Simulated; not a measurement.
Unnamed-code input:

Unnamed-code input:
```yaml
crystal:
  lattice:
    - [2.7290535526, 0.0, 0.0]
    - [0.0, 2.7290535526, 0.0]
    - [0.0, 0.0, 3.7627782373]
  atoms:
    - { symbol: Fe, position: [0.0, 0.0, 0.0] }
    - { symbol: Pt, position: [0.5, 0.5, 0.5] }
kpoints:
  mp_grid: { grid: [15, 15, 11] }
  band_path:
    path:
      - [[0.0, 0.0, 0.0], [0.0, 0.5, 0.0], [0.5, 0.5, 0.0], [0.0, 0.0, 0.0], [0.0, 0.0, 0.5], [0.0, 0.5, 0.5], [0.5, 0.5, 0.5], [0.0, 0.0, 0.5]]  # Γ-X-M-Γ-Z-R-A-Z
      - [[0.0, 0.5, 0.0], [0.0, 0.5, 0.5]]  # X-R
      - [[0.5, 0.5, 0.0], [0.5, 0.5, 0.5]]  # M-A
    npoints: 12
basis: { xc_grid: 2 }
hamiltonian:
  xc: pbe
  pseudopotentials: { paw: { folder: ./paw }, kind: paw }
magnetization: { spin_polarized: true }
scf:
  n_extra_bands: 10
  convergence: { dr2_threshold: 0.0000000001 }
  occupations: { method: gaussian, width: 0.1 }
checkpoint: { write: metal.run }
output:
  forces: true
  stress: true
  eigenvalues: true
  cutoff_correction: 700 eV
  dos:
    e_range: [-15.0, 12.0]
    de: 0.05
    nscf_kmesh: { grid: [23, 23, 17] }
    projected: { site_lists: { cell: [Fe, Pt] } }
```

Output (shortened):

```
Pseudopotentials: kind: paw
Pseudopotential: Fe, paw, valence charge 16
Pseudopotential: Pt, paw, valence charge 18
Functional definition: PBE
Crystal: 2 atoms, lattice volume = 28.024 Å³
Basis set: ecut = 420 eV, 553 PW (Γ), exchange–correlation on 40×40×54 points (8 copies of the dense FFT grid, shifted against one another)
Bands: 27, of which v1, the nominal top of the filled ones, is band 17 counted from 1 (16 counted from 0)
Symmetry: 16 space group operations
Space group: P4/mmm (ITA 123), of the structure as read, at distance tolerance 3.0e-5 Å
k-points: 216 of 2475
Initial density: superposition of atomic densities (chi_scale 0.1, normalization cell)
Initial wavefunctions: pseudopotential atomic-orbital guess
Eigensolver: davidson
Functional: x = pbe(κ = 0.804, μ = 0.2195149727645171), c = pbe(β = 0.06672455060314922)
SCF iter   1: F=—  HF=-17005.551221 eV  |F-HF|=—  |Δ(HF+E_count)|=         —  Δρ=5.85e-2 (↑3.62e-2 ↓5.85e-2)  dr2=2.03e0  dr2_m=1.94e-1  M=3.334 μB ∫|m|=3.402 μB  β_m=0.30  ethr=3.10e-3  ⟨swp⟩=4.6  Hψ=45627  notcnv=0  defer=86
Mixer restart at iter 1: flushing history
all-band conjugate gradients solve this SCF's bands
preconditioner: auto → none
SCF iter   2: F=—  HF=-17005.457202 eV  |F-HF|=—  |Δ(HF+E_count)|=   9.40e-2  Δρ=3.89e-2 (↑3.00e-2 ↓3.89e-2)  dr2=1.15e0  dr2_m=1.10e-1  M=3.323 μB ∫|m|=3.413 μB  β_m=0.64  ethr=3.10e-3  ⟨swp⟩=2.0  Hψ=17538  notcnv=0  defer=1741
SCF iter   3: F=—  HF=-17006.072289 eV  |F-HF|=—  |Δ(HF+E_count)|=   6.15e-1  Δρ=4.96e-2 (↑4.51e-2 ↓4.96e-2)  dr2=2.68e0  dr2_m=5.84e-3  M=3.392 μB ∫|m|=3.538 μB  β_m=0.44  ethr=3.10e-3  ⟨swp⟩=3.2  Hψ=22153  notcnv=0  defer=1815  recentre
SCF iter   4: F=—  HF=-17005.647549 eV  |F-HF|=—  |Δ(HF+E_count)|=   4.25e-1  Δρ=4.75e-3 (↑4.75e-3 ↓4.58e-3)  dr2=7.55e-3  dr2_m=2.10e-3  M=3.300 μB ∫|m|=3.458 μB  β_m=0.60  ethr=3.10e-3  ⟨swp⟩=2.4  Hψ=20067  notcnv=0  defer=1847
SCF iter   5: F=—  HF=-17005.658026 eV  |F-HF|=—  |Δ(HF+E_count)|=   1.05e-2  Δρ=1.96e-3 (↑1.96e-3 ↓1.22e-3)  dr2=1.59e-3  dr2_m=1.63e-4  M=3.291 μB ∫|m|=3.465 μB  β_m=0.68  ethr=2.22e-5  ⟨swp⟩=2.4  Hψ=22503  notcnv=0  defer=1783
SCF iter   6: F=—  HF=-17005.659000 eV  |F-HF|=—  |Δ(HF+E_count)|=   9.74e-4  Δρ=4.23e-4 (↑3.23e-4 ↓4.23e-4)  dr2=4.17e-5  dr2_m=2.33e-5  M=3.288 μB ∫|m|=3.466 μB  β_m=0.77  ethr=4.68e-6  ⟨swp⟩=2.3  Hψ=15148  notcnv=0  defer=1786
SCF iter   7: F=—  HF=-17005.659104 eV  |F-HF|=—  |Δ(HF+E_count)|=   1.04e-4  Δρ=2.38e-4 (↑2.03e-4 ↓2.38e-4)  dr2=3.60e-5  dr2_m=2.20e-6  M=3.286 μB ∫|m|=3.467 μB  β_m=0.76  ethr=1.23e-7  ⟨swp⟩=2.4  Hψ=17583  notcnv=0  defer=1786
SCF iter   8: F=—  HF=-17005.659107 eV  |F-HF|=—  |Δ(HF+E_count)|=   2.42e-6  Δρ=9.73e-5 (↑3.78e-5 ↓9.73e-5)  dr2=4.96e-6  dr2_m=7.91e-7  M=3.286 μB ∫|m|=3.467 μB  β_m=0.88  ethr=1.06e-7  ⟨swp⟩=2.3  Hψ=15760  notcnv=0  defer=1787
SCF iter  13: F=-17005.659108 eV  HF=-17005.659108 eV  |F-HF|=1.46e-11  |Δ(HF+E_count)|=  1.09e-11  Δρ=1.02e-7 (↑5.56e-8 ↓1.02e-7)  dr2=8.30e-12  dr2_m=2.01e-13  M=3.286 μB ∫|m|=3.467 μB  ethr=1.00e-12  ⟨swp⟩=7.1  Hψ=52359  notcnv=0
SCF 1 converged in 13 iterations: F = -17005.659108 eV  dr2 = 8.30e-12
NSCF: frozen V_eff on 111 k-points
NSCF: frozen V_eff on 702 k-points
SCF converged after 13 iterations
Magnetization: 3.2856 μB (18.6428 up, 15.3572 down)
Absolute magnetization: 3.4682 μB (∫|ρ↑−ρ↓|, with the PAW one-centre terms)
Spin contamination: 0.0913 ħ² per cell (⟨S²⟩ above its minimum at these occupations)
Per-site moments (μB) at R_I (Å): [(2.972862176789533, 1.1117232133743546), (0.3815400142432166, 1.1117232133743546)]
Free energy (F): -17005.659108 eV
Harris-Foulkes:  -17005.659108 eV  (|F-HF|=1.46e-11)
Internal energy: -17005.653120 eV  (E = F + TS)
E sigma→0 (E₀):  -17005.656114 eV
Entropy (-TS):   -0.005987 eV (-2.994 meV/atom)
Estimated correction to a cutoff of 700 eV: -0.007405 eV
Fermi energy:    20.120357 eV
--- Per-component energies (eV) ---
  E_band       = -381.344322
  E_kinetic    = 922.991771
  E_local      = -3698.501049  (includes V_loc(G=0)·N_el)
  E_nonlocal   = 495.463356
  E_hartree    = 1477.465018
  E_xc         = -342.114302
  E_vxc        = -412.347071  (∫ρ·V_xc dr)
  E_paw        = -10866.695497  (= ΣΔE_a)
  E_vpaw       = -643.881616  (= ΣTr[D̂ρ^β])
  E_aug_tail   = 0.000189  (compensation charges beyond the density's cutoff)
  E_ewald      = -4994.262607
  E_smearing   = -0.005987  (= −TS)
  E_closure    = 0.000000  (closes the sum)
  Σ components = -17005.659108   (vs F -17005.659108, Δ=0.00e0)
  [band-id]    e_kinetic+e_local+e_nonlocal+2·e_hartree+e_vxc+e_vpaw+e_augmentation_tail = -381.344383   (vs E_band -381.344322, Δ=-6.18e-5)
--- Forces (eV/Å), atoms counted from 1 ---
  atom   1  Fe     0.00000000     0.00000000     0.00000000
  atom   2  Pt     0.00000000     0.00000000     0.00000000
  max |Σ_I F_I| component: 0.0 eV/Å
--- Stress (GPa, compression-positive) ---
        0.001285       0.000000       0.000000
        0.000000       0.001285       0.000000
        0.000000       0.000000       0.000335
  P = ⅓ Tr σ = 0.0010 GPa (0.010 kbar)
  The stress holds the Pulay correction. Without it, at fixed plane waves, as pw.x and ABINIT print it: P = -0.1257 GPa
  The stress includes an estimate of the error left by incomplete SCF convergence (largest component -0.0001 GPa).
--- Band table (eV; the first three rows and the last of 432) ---
  k-point 0 ↑: bands = ["-78.5703", "-68.7318", "-34.9406", "-34.6466", "-34.6466", "-32.7049", "-32.6098", "-32.6098", "10.6057", "13.8514", "14.0381", "16.7302", "16.7302", "17.1897", "18.0259", "18.1612", "19.5990", "19.7028", "19.7028", "22.2196", "29.4913", "31.7467", "31.7467", "37.1141", "38.7438", "39.4395", "41.4266"]
  k-point 1 ↑: bands = ["-78.5703", "-68.7318", "-34.9399", "-34.6464", "-34.6464", "-32.7064", "-32.6100", "-32.6100", "10.7065", "13.8946", "14.0669", "16.7710", "16.7710", "17.1456", "18.0420", "18.1122", "19.5797", "19.6086", "19.6086", "21.7051", "30.1283", "31.9562", "31.9562", "36.8656", "39.1410", "39.3561", "41.3121"]
  k-point 2 ↑: bands = ["-78.5703", "-68.7318", "-34.9379", "-34.6460", "-34.6460", "-32.7105", "-32.6105", "-32.6105", "10.9993", "14.0142", "14.1481", "16.8929", "16.8929", "17.0233", "17.9737", "18.0872", "19.3487", "19.3487", "19.5258", "20.5450", "31.6379", "32.5573", "32.5573", "36.4483", "39.1298", "39.9782", "40.8849"]
  k-point 215 ↓: bands = ["-78.2985", "-65.3003", "-32.5840", "-32.5834", "-32.3621", "-31.4732", "-31.4513", "-31.4508", "14.3174", "15.5090", "15.5431", "17.9365", "18.7178", "18.8026", "18.9969", "20.9570", "21.0109", "21.8490", "26.6909", "27.5156", "28.0544", "29.1232", "29.1838", "29.2141", "30.4647", "32.8653", "43.1244"]
  band table: 27 of 27 bands, residual norms ≤ 1.0e-3 eV
```

Cost: about 90 core-seconds (a rough figure) on shared cores.

Symmetry was held in the PBE relaxation. The run started spin-polarised, from site moments left out of the input above. Spin order of the final state: ferromagnetic, chosen from 5 collinear starts compared on coarse meshes (ties went to the first, and starts can fall back to one state), not a proven ground state. Textbook magnetic order: ferromagnetic. Axis ratios of metals converge slowly with the k-mesh, so a and c are less sure than the volume. Scalar-relativistic: spin–orbit coupling is off unless named, which matters more the heavier the elements.

Potentials: the earlier of the program's two PAW sets.

The unnamed code is a plane-wave DFT program.
